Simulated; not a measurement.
Input:

Input:
```yaml
crystal:
  lattice:
    - [-2.0875792375, 2.0875792375, 5.4785290911]
    - [2.0875792375, -2.0875792375, 5.4785290911]
    - [2.0875792375, 2.0875792375, -5.4785290911]
  atoms:
    - { symbol: La, position: [0.0, 0.0, 0.0] }
    - { symbol: As, position: [0.3618490343, 0.3618490343, 0.0] }
    - { symbol: As, position: [0.6381509657, 0.6381509657, 0.0] }
    - { symbol: Ru, position: [0.75, 0.25, 0.5] }
    - { symbol: Ru, position: [0.25, 0.75, 0.5] }
kpoints:
  mp_grid: { grid: [14, 14, 14] }
hamiltonian:
  xc: r2scan
  pseudopotentials: { paw: { folder: ./paw }, kind: paw }
scf:
  occupations: { method: gaussian, width: 0.05 }
relax:
  f_tol: 0.01
  max_steps: 60
  cell: { stress_tol: 0.015 }
output: { eigenvalues: true }
```

Output (shortened):

```
basis.fft_grid_basis auto: the FFT boxes are laid along the combinations [[1, 0, 1], [0, 1, 1], [0, 0, 1]] of the cell's own vectors, 4.175, 4.175 and 6.223 Å …
Pseudopotential: La, paw, valence charge 11
Pseudopotential: As, paw, valence charge 15
Pseudopotential: Ru, paw, valence charge 16
Functional definition: r2SCAN
Crystal: 5 atoms, lattice volume = 95.501 Å³
Basis set: ecut = 500 eV, 2451 PW (Γ), FFT grids on a1+a3, a2+a3, a3, exchange–correlation on 128×128×192 points (64 copies of the dense FFT grid, shifted against one another)
Bands: 44, of which v1, the nominal top of the filled ones, is band 37 counted from 1 (36 counted from 0)
Symmetry: 16 space group operations
Space group: I4/mmm (ITA 139), of the structure as read, at distance tolerance 4.6e-5 Å
k-points: 244 of 2744
SCF iter   1: F=—  HF=-27785.196012 eV  |F-HF|=—  |Δ(HF+E_count)|=         —  Δρ=2.38e-1  dr2=1.27e2  dr2_τ=2.30e0  ethr=3.10e-3  ⟨swp⟩=6.2  Hψ=34352  notcnv=0
preconditioner: auto → Kerker (q_TF=auto, 2.609 Å⁻¹)
SCF iter   2: F=—  HF=-27782.954580 eV  |F-HF|=—  |Δ(HF+E_count)|=    2.24e0  Δρ=1.08e-1  dr2=1.68e1  dr2_τ=4.88e0  ethr=3.10e-3  ⟨swp⟩=7.7  Hψ=32473  notcnv=0  defer=318
SCF iter   3: F=—  HF=-27781.103626 eV  |F-HF|=—  |Δ(HF+E_count)|=    1.85e0  Δρ=5.72e-2  dr2=3.85e0  dr2_τ=8.75e-2  ethr=3.10e-3  ⟨swp⟩=4.4  Hψ=24399  notcnv=0  defer=521
SCF iter   4: F=—  HF=-27780.057074 eV  |F-HF|=—  |Δ(HF+E_count)|=    1.05e0  Δρ=2.35e-2  dr2=7.25e-1  dr2_τ=6.23e-2  ethr=3.10e-3  ⟨swp⟩=6.0  Hψ=23868  notcnv=0  defer=651
SCF iter   5: F=—  HF=-27779.881777 eV  |F-HF|=—  |Δ(HF+E_count)|=   1.75e-1  Δρ=5.69e-3  dr2=3.59e-2  dr2_τ=3.14e-4  ethr=9.93e-4  ⟨swp⟩=5.1  Hψ=21335  notcnv=0  defer=670
SCF iter   6: F=—  HF=-27779.872905 eV  |F-HF|=—  |Δ(HF+E_count)|=   8.87e-3  Δρ=2.24e-3  dr2=7.62e-3  dr2_τ=8.81e-5  ethr=4.92e-5  ⟨swp⟩=3.8  Hψ=20005  notcnv=0  defer=669
SCF iter   7: F=—  HF=-27779.869445 eV  |F-HF|=—  |Δ(HF+E_count)|=   3.46e-3  Δρ=6.17e-4  dr2=4.69e-4  dr2_τ=1.20e-5  ethr=1.04e-5  ⟨swp⟩=2.9  Hψ=18741  notcnv=0  defer=669
SCF iter   8: F=—  HF=-27779.869594 eV  |F-HF|=—  |Δ(HF+E_count)|=   1.49e-4  Δρ=2.97e-4  dr2=7.90e-5  dr2_τ=3.15e-6  ethr=6.43e-7  ⟨swp⟩=2.0  Hψ=17504  notcnv=0  defer=665
SCF iter  12: F=-27779.869577 eV  HF=-27779.869577 eV  |F-HF|=1.27e-9  |Δ(HF+E_count)|=   5.45e-8  Δρ=2.39e-6  dr2=1.33e-8  dr2_τ=2.56e-10  ethr=1.37e-10  ⟨swp⟩=11.6  Hψ=56342  notcnv=0
SCF 1 converged in 12 iterations: F = -27779.869577 eV  dr2 = 1.33e-8
relax step   1: F+E_penalty+E_count = -27779.86957691 eV  Δ(F+E_penalty+E_count) = +0.000e0 eV  max|allowed force component| = 8.742e-3 eV/Å  Δτ_max = 0.0000 Å  P = -0.041 GPa  Ω = 95.501 Å³  (12 SCF iters, dr2 threshold 1.00e-7 eV, accepted)
Crystal: 5 atoms, lattice volume = 95.397 Å³
iter 1 solved again at ethr=1.03e-7 eV; its pass at ethr=3.10e-3 eV (dr2=7.51e-5 eV) is discarded
SCF iter   1: F=—  HF=-27779.869520 eV  |F-HF|=—  |Δ(HF+E_count)|=         —  Δρ=2.12e-4  dr2=7.63e-5  dr2_τ=4.61e-5  ethr=1.03e-7  ⟨swp⟩=2.0  Hψ=51946  notcnv=0
preconditioner: auto → Kerker (q_TF=auto, 2.609 Å⁻¹)
SCF iter   2: F=—  HF=-27779.869595 eV  |F-HF|=—  |Δ(HF+E_count)|=   7.56e-5  Δρ=8.69e-5  dr2=5.70e-6  dr2_τ=1.96e-6  ethr=1.03e-7  ⟨swp⟩=2.0  Hψ=14292  notcnv=0
SCF iter   3: F=—  HF=-27779.869594 eV  |F-HF|=—  |Δ(HF+E_count)|=   1.66e-6  Δρ=4.76e-5  dr2=2.36e-6  dr2_τ=6.43e-8  ethr=7.81e-9  ⟨swp⟩=2.4  Hψ=16363  notcnv=0
SCF iter   4: F=—  HF=-27779.869593 eV  |F-HF|=—  |Δ(HF+E_count)|=   2.39e-7  Δρ=8.66e-6  dr2=1.44e-7  dr2_τ=4.52e-9  ethr=3.24e-9  ⟨swp⟩=2.1  Hψ=15162  notcnv=0
SCF iter   5: F=—  HF=-27779.869593 eV  |F-HF|=—  |Δ(HF+E_count)|=   6.28e-9  Δρ=2.99e-6  dr2=1.34e-8  dr2_τ=4.28e-10  ethr=1.97e-10  ⟨swp⟩=2.0  Hψ=17698  notcnv=0
SCF iter   6: F=-27779.869593 eV  HF=-27779.869593 eV  |F-HF|=5.17e-10  |Δ(HF+E_count)|=   4.06e-9  Δρ=1.58e-6  dr2=3.26e-9  dr2_τ=4.67e-11  ethr=9.96e-12  ⟨swp⟩=4.3  Hψ=39202  notcnv=0
SCF 2 converged in 6 iterations: F = -27779.869593 eV  dr2 = 3.26e-9
relax step   2: F+E_penalty+E_count = -27779.86959343 eV  Δ(F+E_penalty+E_count) = -1.651e-5 eV  max|allowed force component| = 8.713e-3 eV/Å  Δτ_max = 0.0018 Å  P = +0.057 GPa  Ω = 95.397 Å³  energy of the carried Pulay correction = +2.273e-5 eV  (6 SCF …
Crystal: 5 atoms, lattice volume = 95.454 Å³
iter 1 solved again at ethr=2.89e-8 eV; its pass at ethr=3.10e-3 eV (dr2=2.11e-5 eV) is discarded
SCF iter   1: F=—  HF=-27779.869580 eV  |F-HF|=—  |Δ(HF+E_count)|=         —  Δρ=1.14e-4  dr2=2.15e-5  dr2_τ=1.40e-5  ethr=2.89e-8  ⟨swp⟩=2.0  Hψ=52789  notcnv=0
preconditioner: auto → Kerker (q_TF=auto, 2.609 Å⁻¹)
SCF iter   2: F=—  HF=-27779.869604 eV  |F-HF|=—  |Δ(HF+E_count)|=   2.43e-5  Δρ=4.60e-5  dr2=1.49e-6  dr2_τ=5.97e-7  ethr=2.89e-8  ⟨swp⟩=2.0  Hψ=14293  notcnv=0
SCF iter   3: F=—  HF=-27779.869602 eV  |F-HF|=—  |Δ(HF+E_count)|=   2.37e-6  Δρ=2.50e-5  dr2=5.98e-7  dr2_τ=1.83e-8  ethr=2.04e-9  ⟨swp⟩=2.3  Hψ=15455  notcnv=0
SCF iter   4: F=—  HF=-27779.869601 eV  |F-HF|=—  |Δ(HF+E_count)|=   5.26e-8  Δρ=4.11e-6  dr2=3.00e-8  dr2_τ=7.82e-10  ethr=8.19e-10  ⟨swp⟩=2.1  Hψ=14995  notcnv=0
SCF iter   5: F=—  HF=-27779.869601 eV  |F-HF|=—  |Δ(HF+E_count)|=   2.35e-9  Δρ=1.58e-6  dr2=3.33e-9  dr2_τ=1.55e-10  ethr=4.11e-11  ⟨swp⟩=2.0  Hψ=17698  notcnv=0
SCF iter   6: F=—  HF=-27779.869601 eV  |F-HF|=—  |Δ(HF+E_count)|=  8.00e-10  Δρ=7.55e-7  dr2=6.76e-10  dr2_τ=1.52e-11  ethr=4.56e-12  ⟨swp⟩=2.0  Hψ=17628  notcnv=0
SCF iter   7: F=—  HF=-27779.869601 eV  |F-HF|=—  |Δ(HF+E_count)|=  1.86e-10  Δρ=2.80e-7  dr2=4.93e-11  dr2_τ=2.31e-12  ethr=1.00e-12  ⟨swp⟩=2.0  Hψ=17699  notcnv=0
SCF iter   8: F=—  HF=-27779.869601 eV  |F-HF|=—  |Δ(HF+E_count)|=  3.27e-11  Δρ=6.65e-8  dr2=6.17e-12  dr2_τ=2.63e-13  ethr=1.00e-12  ⟨swp⟩=1.0  Hψ=10736  notcnv=0
SCF iter   9: F=-27779.869601 eV  HF=-27779.869601 eV  |F-HF|=7.28e-12  |Δ(HF+E_count)|=    0.00e0  Δρ=1.43e-8  dr2=1.90e-13  dr2_τ=5.88e-15  ethr=1.00e-12  ⟨swp⟩=5.2  Hψ=45199  notcnv=0
SCF 3 converged in 9 iterations: F = -27779.869601 eV  dr2 = 1.90e-13
relax step   3: F+E_penalty+E_count = -27779.86960147 eV  Δ(F+E_penalty+E_count) = -2.456e-5 eV  max|allowed force component| = 7.930e-5 eV/Å  Δτ_max = 0.0009 Å  P =  0.000 GPa  Ω = 95.454 Å³  energy of the carried Pulay correction = +1.030e-5 eV  (9 SCF iters, accepted)
Crystal: 5 atoms, lattice volume = 95.454 Å³
iter 1 solved again at ethr=6.72e-8 eV; its pass at ethr=3.10e-3 eV (dr2=4.90e-5 eV) is discarded
SCF iter   1: F=—  HF=-27779.869592 eV  |F-HF|=—  |Δ(HF+E_count)|=         —  Δρ=8.77e-7  dr2=1.82e-10  dr2_τ=6.69e-10  ethr=6.72e-8  ⟨swp⟩=4.0  Hψ=70633  notcnv=0
preconditioner: auto → Kerker (q_TF=auto, 2.609 Å⁻¹)
SCF iter   2: F=—  HF=-27779.869592 eV  |F-HF|=—  |Δ(HF+E_count)|=   4.30e-8  Δρ=3.30e-7  dr2=2.28e-11  dr2_τ=1.32e-11  ethr=1.00e-12  ⟨swp⟩=3.7  Hψ=29685  notcnv=0
SCF iter   3: F=—  HF=-27779.869592 eV  |F-HF|=—  |Δ(HF+E_count)|=  3.64e-12  Δρ=2.54e-7  dr2=1.18e-11  dr2_τ=4.23e-12  ethr=1.00e-12  ⟨swp⟩=8.5  Hψ=60061  notcnv=0
SCF iter   4: F=-27779.869592 eV  HF=-27779.869592 eV  |F-HF|=0.00e0  |Δ(HF+E_count)|=  7.28e-12  Δρ=6.16e-8  dr2=1.06e-12  dr2_τ=8.52e-13  ethr=1.00e-12  ⟨swp⟩=4.3  Hψ=49231  notcnv=0
SCF 4 converged in 4 iterations: F = -27779.869592 eV  dr2 = 1.06e-12
relax step   4: F+E_penalty+E_count = -27779.86959150 eV  Δ(F+E_penalty+E_count) = +9.967e-6 eV  max|allowed force component| = 7.911e-5 eV/Å  Δτ_max = 0.0000 Å  P =  0.000 GPa  Ω = 95.454 Å³  stress off target by 2.87e-3 GPa  SCF on the basis re-selected at …
basis re-selected at this cell: Δ(F+E_penalty+E_count) = +9.967e-6 eV, ΔP =  0.000 GPa vs the last step
the relaxation is at rest under the 16 symmetry operations that the run kept from its start: a minimum is not shown …
SCF converged after 4 iterations
Stability not checked: this state was not tested for a lower state beside it, because too few of the mixer's solves of this state at the end of the SCF gave a …
Free energy (F): -27779.869592 eV
Harris-Foulkes:  -27779.869592 eV  (|F-HF|=0.00e0)
Internal energy: -27779.865951 eV  (E = F + TS)
E sigma→0 (E₀):  -27779.867771 eV
Entropy (-TS):   -0.003640 eV (-0.728 meV/atom)
Fermi energy:    15.876357 eV
--- Per-component energies (eV) ---
  E_band       = -708.182183
  E_kinetic    = 1309.564760
  E_local      = -8326.349244  (includes V_loc(G=0)·N_el)
  E_nonlocal   = 134.839415
  E_hartree    = 3919.699229
  E_xc         = -596.630722
  E_vxc        = -797.080971  (∫ρ·V_xc dr)
  E_paw        = -16534.687890  (= ΣΔE_a)
  E_vpaw       = -919.923127  (= ΣTr[D̂ρ^β])
  E_aug_tail   = 0.001278  (compensation charges beyond the density's cutoff)
  E_vtau       = 51.367204  (kinetic-family band-sum trace: ∫τ·v_τ [+ j·A + Jᵃ·Aᵃ] dr)
  E_ewald      = -7682.834307
  E_core_change = -3.468470  (= ΣΔE_core)
  E_smearing   = -0.003640  (= −TS)
  E_closure    = 0.000000  (closes the sum)
  Σ components = -27779.869592   (vs F -27779.869592, Δ=0.00e0)
  [band-id]    e_kinetic+e_local+e_nonlocal+2·e_hartree+e_vxc+e_vpaw+e_augmentation_tail+e_vtau = -708.182227   (vs E_band -708.182183, Δ=-4.39e-5)
--- Forces (eV/Å), atoms counted from 1 ---
  atom   1  La     0.00000000     0.00000000     0.00000000
  atom   2  As     0.00000000     0.00000000     0.00007911
  atom   3  As     0.00000000     0.00000000    -0.00007911
  atom   4  Ru     0.00000000     0.00000000     0.00000000
  atom   5  Ru     0.00000000     0.00000000     0.00000000
  max |Σ_I F_I| component: 4.34e-19 eV/Å
--- Stress (GPa, compression-positive) ---
        0.001068       0.000000       0.000000
        0.000000       0.001068       0.000000
        0.000000       0.000000      -0.002869
  P = ⅓ Tr σ = -0.0002 GPa (-0.002 kbar)
--- Band table (eV; the first three rows and the last of 244) ---
  k-point 0: bands = ["-58.7881", "-58.7464", "-28.2413", "-28.2413", "-28.0105", "-28.0105", "-27.9820", "-27.9275", "-21.0358", "-21.0271", "-21.0271", "-21.0180", "-21.0180", "-21.0160", "-20.9996", "-20.9902", "-20.9884", "-20.9859", "-18.2584", …
  k-point 1: bands = ["-58.7871", "-58.7474", "-28.2429", "-28.2289", "-28.0238", "-28.0094", "-27.9805", "-27.9287", "-21.0358", "-21.0275", "-21.0273", "-21.0187", "-21.0186", "-21.0159", "-20.9991", "-20.9903", "-20.9883", "-20.9858", "-18.2562", …
  k-point 2: bands = ["-58.7841", "-58.7503", "-28.2474", "-28.1941", "-28.0607", "-28.0062", "-27.9762", "-27.9319", "-21.0358", "-21.0286", "-21.0279", "-21.0205", "-21.0200", "-21.0160", "-20.9977", "-20.9906", "-20.9881", "-20.9858", "-18.2500", …
  k-point 243: bands = ["-58.7881", "-58.7464", "-28.2413", "-28.2413", "-28.0105", "-28.0105", "-27.9824", "-27.9274", "-21.0336", "-21.0233", "-21.0233", "-21.0218", "-21.0218", "-21.0182", "-21.0002", "-20.9897", "-20.9879", "-20.9864", "-18.2557", …
--- Relaxed structure (3 steps of the walk, 2 accepted, 1 SCFs on fresh bases) ---
  F+E_penalty+E_count = -27779.86959150 eV   max|allowed force component| = 7.911e-5 eV/Å   (the final SCF, on the basis selected at the relaxed cell)
  cell:  # Å, volume = 95.4540 Å³
    - [-2.0871984907509926, 2.0871984907509926, 5.477804687245953]
    - [2.0871984907509926, -2.0871984907509926, 5.477804687245953]
    - [2.0871984907509926, 2.0871984907509926, -5.477804687245953]
  atoms:
    - { symbol: La, position: [0.0, 0.0, 0.0] }
    - { symbol: As, position: [0.3619301817532133, 0.3619301817532133, 0.0] }
    - { symbol: As, position: [0.6380698182467868, 0.6380698182467868, 0.0] }
    - { symbol: Ru, position: [0.75, 0.25, 0.5] }
    - { symbol: Ru, position: [0.25, 0.75, 0.5] }
```

Cost: around 15 core-minutes (rough) on shared cores.

The workflow started from a Materials Project entry (that database holds measured and hypothetical structures alike); the Crystallography Open Database copy checked does not list it. Whether it is the stable phase at ambient conditions was not checked. The cell was relaxed with r²SCAN under the symmetry of its start; whether a distortion lowers the energy is not shown. The run is not spin-polarised. Scalar-relativistic: spin–orbit coupling is off unless named, which matters more the heavier the elements.

Potentials: the earlier of the program's two PAW sets. The files were generated under PBE; for other functionals the program regenerates the frozen cores, and for LDA and PBEsol the local potential too.

The program is a plane-wave DFT code.
